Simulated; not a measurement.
A starting guess for ScPt3:

```yaml
crystal:
  lattice:
    - [-2.00041, 2.00041, 4.45579]
    - [2.00041, -2.00041, 4.45579]
    - [2.00041, 2.00041, -4.45579]
  atoms:
    - { symbol: Pt, position: [0.50000, 0.50000, 0.00000] }
    - { symbol: Pt, position: [0.75000, 0.25000, 0.50000] }
    - { symbol: Pt, position: [0.25000, 0.75000, 0.50000] }
    - { symbol: Sc, position: [0.00000, 0.00000, 0.00000] }
```

Problem. What pressure does r²SCAN (plane waves, PAW) find here?

Solution. -16.1 GPa.

Problem. Cell and atoms are relaxed under the start's symmetry. What changes?

Solution. The volume shrinks by 10.2 % and the energy changes by -126 meV/atom; space group I4/mmm. Structure at the end of this first relaxation, on a 12×12×12 k-mesh:
```yaml
crystal:
  lattice:
    - [-1.98268, 1.98268, 4.07389]
    - [1.98268, -1.98268, 4.07389]
    - [1.98268, 1.98268, -4.07389]
  atoms:
    - { symbol: Pt, position: [0.50000, 0.50000, 0.00000] }
    - { symbol: Pt, position: [0.75000, 0.25000, 0.50000] }
    - { symbol: Pt, position: [0.25000, 0.75000, 0.50000] }
    - { symbol: Sc, position: [0.00000, 0.00000, 0.00000] }
```

The cell is a constructed one: a structure type filled with these elements; neither database checked (COD, Materials Project) lists it. COD files the formula under space group No. 221. Whether it is the stable phase at ambient conditions was not checked. The r²SCAN relaxation kept the symmetry of its start; whether a distortion lowers the energy is not shown. No spin polarisation was allowed. Scalar-relativistic: spin–orbit coupling is off unless named, which matters more the heavier the elements.

Potentials: the earlier of the program's two PAW sets. The files were generated under PBE; for other functionals the program regenerates the frozen cores, and for LDA and PBEsol the local potential too.
